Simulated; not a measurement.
## Sr2AtN (space group R-3m, from a cell of Sr2IN)

Method: PBEsol, scalar-relativistic; no spin polarisation; PAW, 600 eV, Γ-centred 8×8×8 mesh, 0.05 eV Gaussian smearing. The datasets are the program's generated set soft_2.

```
Sr At N
1.0
     1.99571    1.15222    7.86222
    -1.99571    1.15222    7.86222
     0.00000   -2.30444    7.86222
Sr At N
2 1 1
Direct
  0.22193 0.22193 0.22193
  0.77807 0.77807 0.77807
  0.00000 0.00000 0.00000
  0.50000 0.50000 0.50000
```

The start was a prototype's sites filled with these elements, not a measured cell.

Cell and atoms are those of this level's equilibrium.

The cell has space group R-3m (read at 0.01 Å). In it the stress is 0.03, 0.03, -0.03, 0.00, 0.00, 0.00 GPa and the largest force component 0.002 eV/Å. Each change below starts from this cell, without further relaxation. Stress is in GPa, positive in compression, in the order xx, yy, zz, yz, xz, xy; energies are counted from the cell above.

What happens when atom 1 (Sr) is moved by 0.05 Å along y?

The energy changes by 3.0 meV per cell, and the force on it along the shift is -0.121 eV/Å (−F/u = 2.43 eV/Å²). Stress: 0.17, -0.08, -0.01, -0.21, 0.00, 0.00. The gap on the mesh goes from 1.55 eV to 1.53 eV.
```tsv
atom	Fx (eV/Å)	Fy	Fz
Sr1	0.000	-0.121	0.004
Sr2	0.000	0.046	0.001
At3	0.000	0.020	0.002
N4	0.000	0.055	-0.007
```
In a harmonic crystal the energy would rise by −½F·u = ½ × 2.43 × 0.05² eV = 3.0 meV, which matches.

A single strain component, atoms carried along, gave the stress -0.25, -0.86, -0.28, 0.00, 0.00, 0.00. Which component, and about how large?

An engineering strain of 1 % in yy; the energy changes by 2.8 meV per cell.

Kohn–Sham gaps of semilocal functionals lie under measured ones, often by a third or more. Spin–orbit coupling, which matters for such heavy elements, is left out. The cutoff lies a little under the one recommended for one of the datasets.

Cost: 3 timed runs behind this (PBEsol single point; inputs of 4 atoms) took 5.7 to 8.6 s of wall time each, on 4 threads (processor not recorded). The program was a development build.
